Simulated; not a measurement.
Cu$_{3}$Au (Cu3Au type)

```yaml
crystal:
  lattice:
    - [3.78050, 0.00000, 0.00000]
    - [0.00000, 3.78050, 0.00000]
    - [0.00000, 0.00000, 3.78050]
  atoms:
    - { symbol: Cu, position: [0.00000, 0.50000, 0.50000] }
    - { symbol: Cu, position: [0.50000, 0.50000, 0.00000] }
    - { symbol: Cu, position: [0.50000, 0.00000, 0.50000] }
    - { symbol: Au, position: [0.00000, 0.00000, 0.00000] }
```

In this cell atom 1 (Cu, nearest neighbour Cu at 2.673 Å; its periodic images, 3.8 Å or more away, move with it) is moved by s towards the nearest neighbour, unit vector (-0.707, -0.707, 0.000); all other atoms and the cell stay fixed.

Calculation: PBE (plane waves to 420 eV, PAW, scalar-relativistic). k mesh 10×10×10 (Γ-centred), Fermi-Dirac smearing 0.05 eV. E stands for the smeared free energy. With partly filled bands, energies and forces of such displacements shift with the k mesh and the smearing. Cu3Au is run without spin polarisation. Cu3Au was relaxed with its symmetry unable to fall. Spin-orbit coupling is left out, though Au is heavy. ΔE is measured from the undisplaced structure. The last digit holds for this mesh only.

```csv
s (Å),ΔE (meV/cell)
-0.270,189.2
-0.216,119.0
-0.162,66.1
-0.108,withheld
-0.054,7.2
0.000,0.0
0.054,7.2
0.108,withheld
0.162,66.1
0.216,119.0
0.270,189.2
```

Q: Fit an even polynomial form (powers 2, 4) to the given rows and predict ΔE at s = 0.108.

A: Least squares on the 9 given rows: ΔE = (2473)·s² + (1672)·s⁴, in meV/cell with s in Å; root-mean-square residual 0.03 meV/cell. At 0.108 the fit gives 29.1 meV/cell; the calculation gives 29.1 meV/cell, the same to the digits shown. The quadratic term alone would give 28.8 meV/cell.

(For displaced atoms, the force is minus the slope of the energy, and its curvature is a force constant, which sets phonon frequencies.)
